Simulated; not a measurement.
Phonons of a relaxed structure of Pt by density-functional perturbation theory (low response-accuracy setting, no LO–TO term) at Γ and zone-boundary points with q components 0 or ½ of the primitive reciprocal vectors. The numbers are results of PBE (plane waves to 420 eV, PAW, scalar-relativistic), not measurements. Γ-centred k-mesh 20×20×20, Fermi–Dirac smearing 0.05 eV. The values are rounded to 5 cm⁻¹; in metals and narrow-gap cells they move by 10 % and more with mesh and smearing.

```
CELL_PARAMETERS angstrom
      0.00000     1.98509     1.98509
      1.98509     0.00000     1.98509
      1.98509     1.98509     0.00000
ATOMIC_POSITIONS crystal
  Pt 0.00000 0.00000 0.00000
```

Space group Fm-3m (No. 225), fcc (Cu type).

Q: Are there soft modes? Where, and how strong?

A: No instability shows at these points (nothing beyond 15i cm⁻¹, the threshold used here). Other wavevectors were not sampled, so this does not prove stability.

Q: Give the phonon wavenumbers.

A: 
```tsv
q	wavenumbers (cm⁻¹; i marks imaginary)
Γ	0 (×3)
L (½, 0, 0)	90 (×2), 185
X (½, ½, 0)	120 (×2), 180
```

No spin polarisation in the result.
